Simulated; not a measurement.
An unnamed-code run. Input:

Unnamed-code input:
```yaml
crystal:
  lattice:
    - [-1.8886310349, 1.8886310349, 4.7963975698]
    - [1.8886310349, -1.8886310349, 4.7963975698]
    - [1.8886310349, 1.8886310349, -4.7963975698]
  atoms:
    - { symbol: Ti, position: [0.0, 0.0, 0.0] }
    - { symbol: Ti, position: [0.75, 0.25, 0.5] }
    - { symbol: O, position: [0.9571661858, 0.4571661858, 0.5] }
    - { symbol: O, position: [0.2071661858, 0.2071661858, 0.0] }
    - { symbol: O, position: [0.7928338142, 0.7928338142, 0.0] }
    - { symbol: O, position: [0.5428338142, 0.0428338142, 0.5] }
kpoints:
  mp_grid: { grid: [10, 10, 10] }
hamiltonian:
  xc: r2scan
  pseudopotentials: { paw: { folder: ./paw }, kind: paw }
scf:
  occupations: { method: gaussian, width: 0.01 }
relax:
  f_tol: 0.01
  max_steps: 60
  cell: { stress_tol: 0.03 }
output: { eigenvalues: true }
```

Output (shortened):

```
Relaxation: its limit of steps is 60 (relax.max_steps)
basis.fft_grid_basis auto: the FFT boxes are laid along the combinations [[1, 0, 1], [0, 1, 1], [0, 0, 1]] of the cell's own vectors, 3.777, 3.777 and 5.490 Å …
Pseudopotentials: kind: paw
Pseudopotential: Ti, paw, valence charge 12
Pseudopotential: O, paw, valence charge 6
Functional definition: r2SCAN
Crystal: 6 atoms, lattice volume = 68.434 Å³
Basis set: ecut = 500 eV, 1693 PW (Γ), FFT grids on a1+a3, a2+a3, a3, exchange–correlation on 120×120×180 points (64 copies of the dense FFT grid, shifted against one another)
Bands: 30, of which v1, the nominal top of the filled ones, is band 24 counted from 1 (23 counted from 0)
Symmetry: 16 space group operations
Space group: I41/amd (ITA 141), of the structure as read, at distance tolerance 4.1e-5 Å
k-points: 102 of 1000
PAW frozen core: Ti, regenerated for the run's functional
PAW frozen core: O, regenerated for the run's functional
Initial density: superposition of atomic densities (chi_scale 0.1, normalization cell, long waves kept (reshape's long-wave potential 0.00 eV rms))
Initial wavefunctions: pseudopotential atomic-orbital guess
Eigensolver: davidson
Functional: x = r2scan, c = r2scan; τ floored in thin density (d = 2e-4 eV/Å³)
all-band conjugate gradients solve this SCF's bands
SCF 1 converged in 8 iterations: F = -7292.659276 eV  dr2 = 1.85e-8
relax step   1: F+E_penalty+E_count = -7292.65927552 eV  Δ(F+E_penalty+E_count) = +0.000e0 eV  max|allowed force component| = 1.515e-3 eV/Å  Δτ_max = 0.0000 Å  P = +0.011 GPa  Ω = 68.434 Å³  (8 SCF iters, dr2 threshold 1.00e-7 eV, accepted)
density extrapolation: transplant  |δρ|_rms = 5.089e-2 e/Å³  SAD shift = 2.398e-4 e/Å³
Crystal: 6 atoms, lattice volume = 68.434 Å³
Initial density: handed on by an earlier stage of this run
Initial wavefunctions: those handed on with the density
SCF 2 converged in 4 iterations: F = -7292.659278 eV  dr2 = 1.63e-9
relax step   2: F+E_penalty+E_count = -7292.65927754 eV  Δ(F+E_penalty+E_count) = -2.021e-6 eV  max|allowed force component| = 1.255e-3 eV/Å  Δτ_max = 0.0001 Å  P = +0.004 GPa  Ω = 68.434 Å³  energy of the carried Pulay correction = -5.936e-7 eV  (4 SCF …
density extrapolation: transplant  |δρ|_rms = 5.089e-2 e/Å³  SAD shift = 8.348e-4 e/Å³
Crystal: 6 atoms, lattice volume = 68.424 Å³
SCF 3 converged in 5 iterations: F = -7292.659288 eV  dr2 = 9.98e-10
relax step   3: F+E_penalty+E_count = -7292.65928822 eV  Δ(F+E_penalty+E_count) = -1.068e-5 eV  max|allowed force component| = 9.775e-4 eV/Å  Δτ_max = 0.0003 Å  P = +0.023 GPa  Ω = 68.424 Å³  energy of the carried Pulay correction = +7.475e-6 eV  (5 SCF …
density extrapolation: transplant  |δρ|_rms = 5.089e-2 e/Å³  SAD shift = 2.027e-4 e/Å³
Crystal: 6 atoms, lattice volume = 68.437 Å³
SCF 4 converged in 5 iterations: F = -7292.659278 eV  dr2 = 3.99e-10
relax step   4: F+E_penalty+E_count = -7292.65927805 eV  Δ(F+E_penalty+E_count) = +1.018e-5 eV  max|allowed force component| = 6.034e-4 eV/Å  Δτ_max = 0.0000 Å  P = -0.021 GPa  Ω = 68.437 Å³  energy of the carried Pulay correction = -2.895e-6 eV  (5 SCF …
Crystal: 6 atoms, lattice volume = 68.437 Å³
Initial wavefunctions: pseudopotential atomic-orbital guess (no wavefunctions were taken with the density)
SCF 5 converged in 4 iterations: F = -7292.659284 eV  dr2 = 8.05e-12
relax step   5: F+E_penalty+E_count = -7292.65928413 eV  Δ(F+E_penalty+E_count) = -6.084e-6 eV  max|allowed force component| = 6.073e-4 eV/Å  Δτ_max = 0.0000 Å  P = -0.021 GPa  Ω = 68.437 Å³  stress off target by 2.16e-2 GPa  SCF on the basis re-selected at …
SCF converged after 4 iterations
Stability not checked: this state was not tested for a lower state beside it, because too few of the mixer's solves of this state at the end of the SCF gave a …
Free energy (F): -7292.659284 eV
Harris-Foulkes:  -7292.659284 eV  (|F-HF|=2.18e-11)
Internal energy: -7292.659284 eV  (E = F + TS)
E sigma→0 (E₀):  -7292.659284 eV
Fermi energy:    8.092668 eV
--- Per-component energies (eV) ---
  E_band       = -511.579638
  E_kinetic    = 1237.191652
  E_local      = -3680.598306  (includes V_loc(G=0)·N_el)
  E_nonlocal   = 317.874993
  E_hartree    = 1415.327328
  E_xc         = -511.565377
  E_vxc        = -735.434269  (∫ρ·V_xc dr)
  E_paw        = -2754.279746  (= ΣΔE_a)
  E_vpaw       = -528.590942  (= ΣTr[D̂ρ^β])
  E_aug_tail   = 0.001072  (compensation charges beyond the density's cutoff)
  E_vtau       = 47.321442  (kinetic-family band-sum trace: ∫τ·v_τ [+ j·A + Jᵃ·Aᵃ] dr)
  E_ewald      = -3315.976222
  E_core_change = -0.634677  (= ΣΔE_core)
  E_smearing   =  0.000000  (= −TS)
  E_closure    =  0.000000  (closes the sum)
  Σ components = -7292.659284   (vs F -7292.659284, Δ=0.00e0)
--- Forces (eV/Å), atoms counted from 1 ---
  atom   1  Ti     0.00000000     0.00000000     0.00000000
  atom   2  Ti     0.00000000     0.00000000     0.00000000
  atom   3  O      0.00000000     0.00000000    -0.00060733
  atom   4  O      0.00000000     0.00000000    -0.00060733
  atom   5  O      0.00000000     0.00000000     0.00060733
  atom   6  O      0.00000000     0.00000000     0.00060733
  max |Σ_I F_I| component: 3.47e-18 eV/Å
--- Stress (GPa, compression-positive) ---
       -0.021642       0.000000       0.000000
        0.000000      -0.021642       0.000000
        0.000000       0.000000      -0.018679
  P = ⅓ Tr σ = -0.0207 GPa (-0.207 kbar)
  The stress holds the Pulay correction. Without it, at fixed plane waves, as pw.x and ABINIT print it: P = -0.1474 GPa
  The stress includes an estimate of the error left by incomplete SCF convergence (largest component 0.0000 GPa).
--- Band table (eV; the first three rows and the last of 102) ---
  k-point 0: bands = ["-51.7633", "-51.7048", "-27.1637", "-26.9238", "-26.9238", "-26.8550", "-26.8550", "-26.7684", "-11.8279", "-10.8216", "-10.6999", "-10.3443", "2.7681", "2.9474", "2.9474", "3.3083", "4.7431", "4.7431", "4.7746", "6.0134", "6.0449", …
  k-point 1: bands = ["-51.7615", "-51.7058", "-27.1631", "-26.9433", "-26.9308", "-26.8660", "-26.8552", "-26.7646", "-11.7310", "-10.7618", "-10.6572", "-10.3149", "2.7371", "2.7535", "2.8225", "3.3241", "4.5440", "4.8352", "4.8840", "5.8065", "5.8322", …
  k-point 2: bands = ["-51.7564", "-51.7090", "-27.1615", "-26.9897", "-26.9484", "-26.8946", "-26.8534", "-26.7613", "-11.4641", "-10.6106", "-10.5406", "-10.2399", "2.3476", "2.5490", "2.7063", "3.4259", "4.1242", "4.6216", "4.8519", "5.0991", "5.2239", …
  k-point 101: bands = ["-51.7342", "-51.7342", "-26.9695", "-26.9695", "-26.9461", "-26.9461", "-26.8325", "-26.8325", "-11.2592", "-11.2592", "-10.6095", "-10.6095", "3.0331", "3.0331", "3.0347", "3.0347", "4.7724", "4.7724", "5.4417", "5.4417", "5.5461", …
  band table: 30 of 30 bands, residual norms ≤ 1.0e-3 eV
--- Relaxed structure (4 steps of the walk, 4 accepted, 1 SCFs on fresh bases) ---
  F+E_penalty+E_count = -7292.65928413 eV   max|allowed force component| = 6.073e-4 eV/Å   (the final SCF, on the basis selected at the relaxed cell)
to start a new deck from the relaxed geometry:
  cell:  # Å, volume = 68.4375 Å³
    - [-1.8890800062364004, 1.8890800062364004, 4.794390073606052]
    - [1.8890800062364004, -1.8890800062364004, 4.794390073606052]
    - [1.8890800062364004, 1.8890800062364004, -4.794390073606052]
  atoms:
    - { symbol: Ti, position: [0.0, 0.0, 0.0] }
    - { symbol: Ti, position: [0.75, 0.25, 0.49999999999999994] }
    - { symbol: O, position: [0.9572118710348062, 0.4572118710348062, 0.5] }
    - { symbol: O, position: [0.20721187103480632, 0.20721187103480632, 0.0] }
    - { symbol: O, position: [0.7927881289651939, 0.7927881289651939, 0.0] }
    - { symbol: O, position: [0.5427881289651937, 0.04278812896519372, 0.5] }
```

Cost: about 110 core-seconds (a rough figure) on shared cores.

Space group I4_1/amd (anatase). The r²SCAN relaxation kept the symmetry of its start. The run is not spin-polarised.

Potentials: the earlier of the program's two PAW sets. The files were generated under PBE; for other functionals the program regenerates the frozen cores, and for LDA and PBEsol the local potential too.

The unnamed code is a plane-wave DFT program.
